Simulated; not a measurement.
## Perturbing AlRu

Base: a structure deposited in the COD, whose atoms a relaxation with PBE at fixed cell left in place.

```yaml
crystal:
  lattice:
    - [2.99160, 0.00000, 0.00000]
    - [0.00000, 2.99160, 0.00000]
    - [0.00000, 0.00000, 2.99160]
  atoms:
    - { symbol: Al, position: [0.00000, 0.00000, 0.00000] }
    - { symbol: Ru, position: [0.50000, 0.50000, 0.50000] }
```

Atom numbers follow the list; atoms alike are taken as one site, whose name carries the number of the first.

Method: Kohn–Sham DFT, PBE, plane waves and PAW, scalar-relativistic, 420 eV cutoff, Γ-centred 16×16×16 k-points, Fermi–Dirac smearing 0.05 eV.

(1) Variant: z stretched by 1 %, ions relaxed. What happens to the gradients (10²¹ V/m²)?

Results:

(1) 

```
site  atoms  V_zz base  η base  V_zz variant  η variant
  Ru      2       0.00       –          0.43       0.00
```

The largest change of V_zz is on Ru, from 0.00 to 0.43. Sites with |V_zz| of 0.02 or less aren't listed.

For the variant: The run finds no gap above 0.1 eV (a metal, or nearly one), so the gradients can move by 10 % or more with the k-mesh. Without spin–orbit coupling (the program notes it for Ru) the gradients can shift by some per cent, and by up to a factor of two, as the program warns. With these PAW files V_zz is typically within 2 to 3 % of all-electron values, but misses above 10 % occur on Ru.

Time and hardware: of two timed runs behind this (inputs of 2 atoms), the shorter took 3.7 s of wall time and the longer 7.1 s, on one thread of Intel Xeon 6975P-C (Granite Rapids). Launch command: `dft run input.yaml --threads 1 --pin off --max-ram 3072MiB --backend cpu --events-out ev --progress --plain --runs-dir out`. The hosts were shared with other jobs. The program was a development build.
